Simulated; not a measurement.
TiPbO3:
Space group P4mm (No. 99); a = b = 3.839 Å, c = 4.780 Å, α = β = γ = 90.00°

```
atom  site  symmetry       x       y       z
----  ----  --------  ------  ------  ------
Ti      1b       4mm  0.5000  0.5000  0.4811
Pb      1a       4mm  0.0000  0.0000  0.0400
O       1b       4mm  0.5000  0.5000  0.8451
O       2c      2mm.  0.0000  0.5000  0.3699
```

Relaxed at zero pressure with plane-wave PAW PBE.

**Question.** The volume is raised by 3 % and shape and atoms relax at that volume. What pressure results, and how do the axes share the change?

**Answer.** -1.3 GPa; a 0.1 %, b 0.1 %, c 2.8 %; the energy rises by 2 meV/atom.

**Question.** Give the new structure.

**Answer.** 
Space group P4mm (No. 99); a = 3.8429 Å, b = 3.8429 Å, c = 4.9143 Å, α = 90.00°, β = 90.00°, γ = 90.00°

```tsv
atom	site	symmetry	x	y	z
Ti	1b	4mm	0.5000	0.5000	0.4827
Pb	1a	4mm	0.0000	0.0000	0.0500
O	1b	4mm	0.5000	0.5000	0.8356
O	2c	2mm.	0.0000	0.5000	0.3688
```

The phase is kept; no other phase was compared at this pressure.

Its axis ratio c/a = 1.25 departs by over 6 % from that of the usual cell of this phase: another minimum, or an error of the functional. Symmetry was held in the PBE relaxation; its stability against distortions is not shown here. No spin polarisation was allowed. The volume moved by 18 % from the start of the relaxation. Spin–orbit coupling is left out wherever it is not named.

Potentials: the later of the program's two PAW sets.
